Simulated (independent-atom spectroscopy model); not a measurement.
Angle-resolved photoemission from 9 nm GaP on Al₂O₃

Simulated: angle-resolved photoelectron peak ratio of a uniform film on a substrate, with effective attenuation lengths from TPP-2M inelastic mean free paths (nominal band gaps) corrected for elastic scattering by the single-scattering albedo, Dirac-Hartree-Slater cross sections, magic-angle geometry in the dipole approximation. Angles are from the surface normal. Film GaP (3.75 g/cm³) on Al₂O₃ (3.95 g/cm³), photon energy 5414.7 eV, peaks P 1s (film) and Al 1s (substrate).

Attenuation lengths: 5.53 nm for the film peak in the film, 6.40 nm for the substrate peak in the film and 6.94 nm in the substrate.

The ratio is R = R∞·[1 − exp(−d/(L_f cos θ))]/exp(−d/(L_s cos θ)), with L_f and L_s the first two lengths and R∞ = 0.6510 the ratio of the bulk signals, which holds the third.

```
emission angle (°)  film/substrate ratio
                 0                  2.14
                10                  2.20
                20                  2.39
                30                  2.80
                40                  3.60
                45                  4.28
                50                  5.35
                55                  7.12
```
